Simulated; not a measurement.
**Vacancy hop by nudged elastic band: Rb2HfF6**

The command:

```bash
dft run input.yaml --threads 4 --pin off --max-ram 8192MiB --backend cpu --events-out ev --progress --plain --runs-dir out
```

Input:

```yaml
crystal:
  lattice:
    - [6.10657864, -2.1e-07, 0.0]
    - [-3.053289, 5.28845242, 0.0]
    - [0.0, 0.0, 9.58695]
  atoms:
    - { symbol: Hf, position: [0.00128504, -0.00339656, -0.0046777] }
    - { symbol: F, position: [0.16501873, 0.83364525, 0.10320976] }
    - { symbol: F, position: [0.16835659, 0.33976037, 0.10512668] }
    - { symbol: F, position: [0.66828772, 0.83903694, 0.09937792] }
    - { symbol: F, position: [0.83521901, 0.16877197, 0.39620163] }
    - { symbol: F, position: [0.33672, 0.16796702, 0.39390601] }
    - { symbol: F, position: [0.83443587, 0.66452064, 0.40211933] }
    - { symbol: Rb, position: [0.3335337, 0.67035686, 0.34199502] }
    - { symbol: Rb, position: [0.67416423, 0.33627161, 0.15252414] }
    - { symbol: Hf, position: [0.00100591, -0.00401474, 0.49959994] }
    - { symbol: F, position: [0.16758118, 0.82472799, 0.60382914] }
    - { symbol: F, position: [0.16914696, 0.33072125, 0.60625819] }
    - { symbol: F, position: [0.67156705, 0.83226643, 0.60526995] }
    - { symbol: F, position: [0.83279213, 0.16815211, 0.89776219] }
    - { symbol: F, position: [0.33733243, 0.16560678, 0.89731582] }
    - { symbol: Rb, position: [0.3342228, 0.66532813, 0.85044044] }
    - { symbol: Rb, position: [0.6672029, 0.34080133, 0.65573812] }
kpoints:
  mp_grid: { grid: [3, 3, 2] }
magnetization:
  spin_polarized: false
scf:
  occupations: { method: fermi_dirac, width: 0.05 }
hamiltonian:
  pseudopotentials: { kind: paw }
  xc: pbe
basis:
  ecutwfc: 420
neb:
  images: 5
  relax_end_points: true
  climbing: true
  f_tol: 0.05
  max_iterations: 40
  order_check: false
  final_atoms:
    - { symbol: Hf, position: [0.00128504, -0.00339656, -0.0046777] }
    - { symbol: F, position: [0.16501873, 0.83364525, 0.10320976] }
    - { symbol: F, position: [0.16835659, 0.33976037, 0.10512668] }
    - { symbol: F, position: [0.66828772, 0.83903694, 0.09937792] }
    - { symbol: F, position: [0.83521901, 0.16877197, 0.39620163] }
    - { symbol: F, position: [0.33672, 0.16796702, 0.39390601] }
    - { symbol: F, position: [0.83443587, 0.66452064, 0.40211933] }
    - { symbol: Rb, position: [0.3335337, 0.67035686, 0.34199502] }
    - { symbol: Rb, position: [0.67416423, 0.33627161, 0.15252414] }
    - { symbol: Hf, position: [0.00100591, -0.00401474, 0.49959994] }
    - { symbol: F, position: [0.16758118, 0.82472799, 0.60382914] }
    - { symbol: F, position: [0.16914696, 0.33072125, 0.60625819] }
    - { symbol: F, position: [0.67156705, 0.83226643, 0.60526995] }
    - { symbol: F, position: [0.83279213, 0.16815211, 0.89776219] }
    - { symbol: F, position: [-0.16522769, -0.33015509, 0.89808074] }
    - { symbol: Rb, position: [0.3342228, 0.66532813, 0.85044044] }
    - { symbol: Rb, position: [0.6672029, 0.34080133, 0.65573812] }
```

Origin of the cell: a database entry, scaled a little.

The cell is 1×1×2 cells of Rb2HfF6 with one F taken out; atom 15 (F) hops into the empty site, 3.05 Å away before the end points are relaxed. All atoms were shaken by about 0.02 Å first.

Output (shortened):

```
Warning: neb: disabling space-group detection — the band's intermediate images generally break the endpoint symmetry, so no spatial operation reduces the k-mesh or symmetrises the density, ex […]
Pseudopotentials: kind: paw
Pseudopotential: Hf, paw, valence charge 26, recommended cutoff 420 eV (normal), Hf.paw
Pseudopotential: F, paw, valence charge 7, recommended cutoff 420 eV (normal), F.paw
Pseudopotential: Rb, paw, valence charge 9, recommended cutoff 420 eV (normal), Rb.paw
Functional definition: PBE
  exchange = pbe_x(kappa = kappa, mu = beta*pi^2/3)
  correlation = pbe_c(beta = beta)
parallel-image band execution: 4 concurrent image workers
NEB image 0
Crystal: 17 atoms, lattice volume = 309.604 Å³
Basis set: ecut = 420 eV, 6039 PW (Γ), exchange–correlation on 90×90×144 points (8 copies of the dense FFT grid, shifted against one another)
[… 9 lines left out …]
Initial density: superposition of atomic densities (neutral atoms: chi_scale 0, normalization atom), corrected by the library's trained network
Functional: x = pbe(κ = 0.804, μ = 0.219515), c = pbe(β = 0.066725)
SCF iter   1: F=—  HF=-53427.974005 eV  Δρ=3.36e-3  dr2=1.41e-1  defer=13
SCF iter   2: F=—  HF=-53427.925576 eV  Δρ=3.40e-3  dr2=4.41e-2  defer=106
SCF iter   3: F=—  HF=-53427.929236 eV  Δρ=3.37e-3  dr2=3.87e-2  defer=106
[… 9 lines left out …]
SCF iter  13: F=—  HF=-53427.923916 eV  Δρ=1.25e-5  dr2=4.82e-7  defer=106
SCF iter  14: F=—  HF=-53427.923916 eV  Δρ=7.68e-6  dr2=1.87e-7  defer=106
SCF iter  15: F=-53427.923916 eV  HF=-53427.923916 eV  Δρ=4.78e-6  dr2=7.36e-8
NEB iter   1: max|band force component| = 4.554e1 eV/Å  barrier→ = 10.2895 eV  barrier← = 10.2894 eV  Δτ_max = 0.2000 Å  (117 SCF iters)
NEB iter   2: max|band force component| = 8.685e0 eV/Å  barrier→ = 1.9517 eV  barrier← = 1.9517 eV  Δτ_max = 0.1966 Å  (82 SCF iters)
NEB iter   3: max|band force component| = 5.927e0 eV/Å  barrier→ = 1.0885 eV  barrier← = 1.0885 eV  Δτ_max = 0.1953 Å  (85 SCF iters)
NEB iter   4: max|band force component| = 2.229e0 eV/Å  barrier→ = 0.5194 eV  barrier← = 0.5194 eV  Δτ_max = 0.0880 Å  (77 SCF iters)
NEB iter   5: max|band force component| = 1.027e0 eV/Å  barrier→ = 0.3975 eV  barrier← = 0.3975 eV  Δτ_max = 0.1031 Å  (72 SCF iters)
NEB iter   6: max|band force component| = 3.025e-1 eV/Å  barrier→ = 0.3656 eV  barrier← = 0.3655 eV  CI = image 3  Δτ_max = 0.0403 Å  (65 SCF iters)
NEB iter   7: max|band force component| = 1.733e-1 eV/Å  barrier→ = 0.3584 eV  barrier← = 0.3584 eV  CI = image 3  Δτ_max = 0.0284 Å  (58 SCF iters)
NEB iter   8: max|band force component| = 7.923e-2 eV/Å  barrier→ = 0.3558 eV  barrier← = 0.3558 eV  CI = image 3  Δτ_max = 0.0121 Å  (60 SCF iters)
NEB iter   9: max|band force component| = 3.921e-2 eV/Å  barrier→ = 0.3543 eV  barrier← = 0.3543 eV  CI = image 3  Δτ_max = 0.0000 Å  (46 SCF iters)
--- NEB band (7 images, 9 band iterations, 662 SCF iterations, 149 more in tests of the images' electronic states and relaxations of end points) ---
  forward barrier  = 0.354338 eV
  backward barrier = 0.354330 eV
  lagrangian_above_aufbau_ev (what the smearing adds, to first order; not taken off the barriers): saddle image -0.026940 eV, end points -0.028790 and -0.028729 eV
  climbing image's point = of an order that was not read
  energies are F+E_penalty+E_count in eV, relative to image 0
  image     s (Å)  Δ vs image 0  max|band force component| (eV/Å)
      0    0.0000      0.000000                                 —
      1    0.6376      0.081137                          9.817e-3
      2    1.2751      0.258768                          2.570e-2
  *   3    1.9126      0.354338                          3.921e-2
      4    2.5487      0.259006                          2.799e-2
      5    3.1849      0.081662                          9.942e-3
      6    3.8211      0.000007                                 —
```

The converged band:

```csv
image,path over all atoms (Å),ΔF (eV),F x,y,z (Å)
0,0.00,0.000,1.50,0.89,8.54
1,0.64,0.081,1.30,0.56,8.26
2,1.28,0.259,1.06,0.10,8.02
3,1.91,0.354,0.76,-0.43,7.93
4,2.55,0.259,0.45,-0.96,8.02
5,3.18,0.082,0.17,-1.39,8.26
6,3.82,0.000,-0.02,-1.73,8.54
```

Highest image (3), forces in eV/Å:

```xyz
17
Lattice="6.107 0.000 0.000 -3.053 5.288 0.000 0.000 0.000 9.587" Properties=species:S:1:pos:R:3:forces:R:3 pbc="T T T" image=3
Hf   -0.104    0.068    0.026   -0.039    0.022    0.016
F    -1.633    4.476    0.965    0.013   -0.008    0.005
F    -0.178    1.704    1.219    0.002   -0.017   -0.013
F     1.496    4.603    1.218    0.016    0.007   -0.013
F     4.640    0.855    3.918   -0.015    0.009   -0.005
F     1.402    0.888    3.661    0.005   -0.003    0.004
F     2.991    3.642    3.661    0.005   -0.002    0.004
Rb    0.032    3.515    3.321    0.003   -0.002   -0.002
Rb    3.055    1.770    1.614    0.003   -0.002    0.003
Hf    0.076   -0.036    4.867    0.006   -0.004   -0.003
F    -1.352    4.314    5.613   -0.002    0.001   -0.013
F     0.186    1.608    6.024   -0.001    0.000    0.007
F     1.760    4.336    6.024   -0.001    0.000    0.007
F     4.504    0.934    8.537    0.005   -0.003   -0.003
F     0.755   -0.428    7.926   -0.003    0.001   -0.001
Rb    0.013    3.526    8.137   -0.003    0.002    0.004
Rb    3.120    1.732    6.191    0.005   -0.003    0.001
```

Barrier of this path: 0.35 eV forwards, 0.35 eV backwards, after 9 band iterations.

Caveats: no moments, though an odd count or open d shells may carry them; no spin-orbit coupling, though heavy elements are present; the k mesh is coarse if the cell is a metal; a small cell with a neutral vacancy and no spin, whose shape can make like sites unlike; the cell is held at a rescaled volume, and strain moves barriers; the hop was drawn among near neighbours and need not be the easiest path; few images and a loose tolerance, and neither the top nor the ends were tested for their order.

Time: 18 min on 4 threads of Arm Neoverse V1 (shared host), peak memory 2.2 GiB, from the program's own first density.
